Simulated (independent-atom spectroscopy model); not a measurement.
Simulated microprobe data: single-scattering Monte Carlo (8000 tracks, Dirac elastic cross sections, Joy-Luo stopping), k-ratios against notional pure-element standards, absorption on the way out, no fluorescence or Coster-Kronig feeding. H to Be give no line.

Q: At 20 keV and take-off angle 40° a compound of density 6.932 g/cm³ gives the k-ratios In Lα 0.431, Ni Kα 0.381, S Kα 0.113. It holds only these elements. What is its simplest formula?

A: The composition follows by iterating the matrix correction: In₂Ni₃S₂, with mass fractions In 48.9 %, Ni 37.5 %, S 13.7 %. The matrix corrections, mass fraction over k-ratio, are In 1.13, Ni 0.98, S 1.21; the escaping fractions of the generated X-rays are In 0.80, Ni 0.94, S 0.65.

Run: 0.99 s of CPU time on 1 thread of Intel(R) Xeon(R) Processor @ 2.60GHz (shared host), peak memory 0.87 GiB. The time includes the standards where they had not yet been cached.
